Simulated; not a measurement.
## LiC$_{6}$: computed property card

LiC6:
```xyz
7
Lattice="4.3064 0.0000 0.0000 -2.1532 3.7294 0.0000 0.0000 0.0000 3.6751" Properties=species:S:1:pos:R:3 pbc="T T T"
Li     0.0000     0.0000     0.0000
C     -0.7183     1.2441     1.8376
C     -1.4349     2.4854     1.8376
C      2.8698     0.0000     1.8376
C      1.4365     0.0000     1.8376
C      1.4349     2.4854     1.8376
C      0.7183     1.2441     1.8376
```

Space group P6/mmm (No. 191); conventional cell a = b = 4.306 Å, c = 3.675 Å, α = β = 90.00°, γ = 120.00°.

Method: DFT-r²SCAN with PAW potentials. Geometry: relaxed at this level of theory. Other levels are named where they apply.

### Cell and energy

| Property | Result |
|---|---|
| Volume per atom | 8.43 Å³ |
| Density | 2.22 g/cm³ |
| Formation energy from the elements (no fitted shifts) | -0.026 eV/atom |

### Electronic structure

| Item | Value |
|---|---|
| Electronic character | metallic (no gap) |
| Density of states at the Fermi level | 0.15 states/eV per atom (mean over ±0.08 eV) |

### Mechanics

| Item | Value |
|---|---|
| Bulk modulus (Birch–Murnaghan fit) | 67.9 GPa |
| Pressure derivative B′ | 5.1 |
| Elastic constants (relaxed ions, GPa) | C11 = 967, C12 = 145, C13 = 0.3, C33 = 74.8, C44 = 18.8 |
| Mechanical stability | stable (all eigenvalues of C positive) |

### Phonons

| Property | Value |
|---|---|
| Highest zone-centre frequency | 1423 cm^-1 |
| Zone-centre stability | no imaginary mode at Γ |

The first step of the workflow began from a Materials Project structure, measured or hypothetical; the Crystallography Open Database copy checked does not list it. Its standing as an ambient phase is unchecked. Symmetry was held in the r²SCAN relaxation. As this level gives no gap, shear constants depend on the k-mesh and smearing (Fermi–Dirac, 0.1 eV here). As this level gives no gap, phonon frequencies hold no LO–TO term and depend on the k-mesh and smearing (Fermi–Dirac, 0.1 eV here). The references are the lowest solids computed at this level, not always the standard phases.

Potentials: the later of the program's two PAW sets.
